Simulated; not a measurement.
**ZrRe₂ and its competing phases**

Theory: DFT PBE, scalar-relativistic, plane waves, PAW. All cells share a 420 eV cutoff and Γ-centred k meshes spaced about 0.3 Å⁻¹ or finer (0.25 for metals, 2π included). No spin polarisation.

Energies over the elements count from the elements' standard structures at the same level, with no fitted energy shifts.

All energies are static (0 K, no zero-point motion). Spin–orbit coupling, which can matter for Re, is left out.

The competitors are the elements and 2 reference phases of this chemical system (from databases or known types: Zr5Re24, ZrRe2), relaxed at the same level; some compounds that the part of the Crystallography Open Database at hand lists (Zr21Re25) aren't among them, so the margin is a lower bound.

The candidate was reached from: NbFe2 type (Fd-3m).

```cif
data_structure
_symmetry_space_group_name_H-M 'P 1'
_symmetry_Int_Tables_number 1
_cell_length_a 5.3021
_cell_length_b 5.3021
_cell_length_c 5.3021
_cell_angle_alpha 60.000
_cell_angle_beta 60.000
_cell_angle_gamma 60.000
_cell_volume 105.40
loop_
_atom_site_label
_atom_site_type_symbol
_atom_site_fract_x
_atom_site_fract_y
_atom_site_fract_z
_atom_site_occupancy
Zr1 Zr 0.25000 0.25000 0.25000 1
Zr2 Zr 0.00000 0.00000 0.00000 1
Re1 Re 0.62500 0.62500 0.12500 1
Re2 Re 0.62500 0.12500 0.62500 1
Re3 Re 0.12500 0.62500 0.62500 1
Re4 Re 0.62500 0.62500 0.62500 1
```

Question: Is it stable, and against what?

Answer: Not the lowest form: another structure of the same formula lies lower. Its formation energy is -0.331 eV/atom. The lowest competing phase at this composition is this:

| phase | space group | source | share of atoms | ΔE_f (eV/atom) |
| --- | --- | --- | --- | --- |
| ZrRe2 | P6_3/mmc (No. 194) | COD | 1.0000 | -0.367 |

The candidate lies 36 meV/atom above this phase. Its margin to the true hull is at least that. The candidate matches no cell in the subsets of the Crystallography Open Database and the Materials Project at hand. That margin is within the range where metastable phases are often made. Phonons aren't part of this comparison. It has the cubic Laves (C15) type.
